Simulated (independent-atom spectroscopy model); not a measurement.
Calculated thin-foil intensities (RBEB ionisation, xraylib yields and rates) for an ideal detector. Only a fixed set of main lines is modelled (Kα, Kβ; from Sc Lℓ, Lη, Lα, Lβ1-4,6,15, Lγ1-3; from Gd Mα and Mβ, which are rough), and Siegbahn partners within 80 eV are merged at their weighted mean. Lines under 0.5 % are left out. Conditions: 200 keV beam, spectrum up to 40 keV.

Problem. Every element of the compound shows at least one peak. Which elements are present, and in what ratio?

```csv
energy (keV),relative intensity
0.556,0.87
0.637,6.5
0.648,2.0
0.811,6.2
0.831,1.5
0.929,100.0
0.949,25.7
1.022,5.1
5.031,9.5
5.489,4.2
5.497,0.63
5.593,0.96
5.851,1.6
5.895,10.3
6.327,0.70
6.490,1.4
8.041,95.5
8.905,12.8
35.550,0.55
36.026,1.0
```

In this model the signal per atom, relative to the largest, is 1.00 for the peak at 5.895, 0.969 for the peak at 0.929, 0.922 for the peak at 5.031.

Solution. PrMnCu₁₀. Assignments: 0.556 Mn Lℓ, 0.637 Mn Lα1,2, 0.648 Mn Lβ1, 0.811 Cu Lℓ, 0.831 Cu Lη, 0.929 Cu Lα1,2, 0.949 Cu Lβ1, 1.022 Cu Lβ3,4, 5.031 Pr Lα1,2, 5.489 Pr Lβ1, 5.497 Pr Lβ4, 5.593 Pr Lβ3, 5.851 Pr Lβ2,15, 5.895 Mn Kα1,2, 6.327 Pr Lγ1, 6.490 Mn Kβ1,3, 8.041 Cu Kα1,2, 8.905 Cu Kβ1,3, 35.550 Pr Kα2, 36.026 Pr Kα1. Intensity over signal per atom gives Mn 10.3/1.00 ≈ 10, Cu 100.0/0.969 ≈ 100, Pr 9.5/0.922 ≈ 10, in the ratio 1 : 10 : 1.
